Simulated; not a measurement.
SbPt (CsCl type, Pm-3m) at seven volumes, PBEsol in a plane-wave PAW code, scaled uniformly. One row is withheld.

```tsv
V (Å³/atom)	P (GPa)
17.469	17.13
18.045	10.34
18.620	4.71
19.196	0.00
19.772	-4.08
20.348	-7.52
20.924	?
```

### Question
Fit the shown pressures and predict the withheld one.

### Answer
Third-order Birch–Murnaghan: P = (3/2)B₀(x^(7/2) − x^(5/2))[1 + (3/4)(B′ − 4)(x − 1)] with x = (V₀/V)^(2/3). Least squares on the six rows gives V₀ = 19.189 Å³/atom, B₀ = 146.4 GPa, B′ = 4.63. At V = 20.924, x = 0.9439 and P = -10.38 GPa. The run itself gave -10.39 GPa.

The cell is a constructed one: a structure type filled with these elements; neither database checked (COD, Materials Project) lists it. COD files the formula under space group No. 194. Its standing as an ambient phase is unchecked. The PBEsol relaxation kept the symmetry of its start. Its mechanical stability is undecided: C₁₁ − C₁₂ came out at -3.2 GPa, slightly on the unstable side, but on a single k-mesh and smearing, to which shear constants of metals are sensitive. No spin polarisation was allowed. Scalar-relativistic: spin–orbit coupling is off unless named, which matters more the heavier the elements.

Potentials: the earlier of the program's two PAW sets. The files were generated under PBE; for other functionals the program regenerates the frozen cores, and for LDA and PBEsol the local potential too.
